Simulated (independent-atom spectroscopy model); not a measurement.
# GdSi₂Ru₂: microprobe k-ratios

Material: GdSi₂Ru₂, density 8.237 g/cm³ (from a DFT-relaxed cell). k-ratios are calculated against notional pure-element standards by Monte Carlo with 8000 tracks; absorption is included, secondary fluorescence is not, and H to Be give no line.

Beam 15 keV at normal incidence, take-off angle 40°.

```csv
line,mass share (%),k-ratio,k / mass fraction,escaping fraction,mean depth (nm)
Gd Lα,37.8,0.334,0.88,0.94,160
Si Kα,13.5,0.103,0.76,0.56,210
Ru Lα,48.6,0.419,0.86,0.75,200
```

Run: 0.61 s of CPU time on 1 thread of Intel(R) Xeon(R) Processor @ 2.60GHz (shared host), peak memory 0.87 GiB. The time includes the standards where they had not yet been cached.
